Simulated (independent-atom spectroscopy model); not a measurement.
**Microprobe k-ratios of BeNi**

Material: BeNi, density 6.493 g/cm³ (from a DFT-relaxed cell). Simulated microprobe data: single-scattering Monte Carlo (8000 tracks, Dirac elastic cross sections, Joy-Luo stopping), k-ratios against notional pure-element standards, absorption on the way out, no fluorescence or Coster-Kronig feeding. H to Be give no line.

Input settings:

```yaml
task: "epma"
elements: ["Be", "Ni"]
counts: [1, 1]
density: 6.493   # g/cm^3
beam_energy: 25.0   # keV
take_off_angle: 52.5   # deg
```

Beam 25 keV at normal incidence, take-off angle 52.5°.

```csv
line,mass share (%),k-ratio,k / mass fraction,escaping fraction,mean depth (nm)
Ni Kα,86.7,0.851,0.98,0.98,520
```

Run: 2.3 s of CPU time on 1 thread of Intel(R) Xeon(R) Processor @ 2.60GHz (shared host), peak memory 0.87 GiB. The time includes the standards where they had not yet been cached.
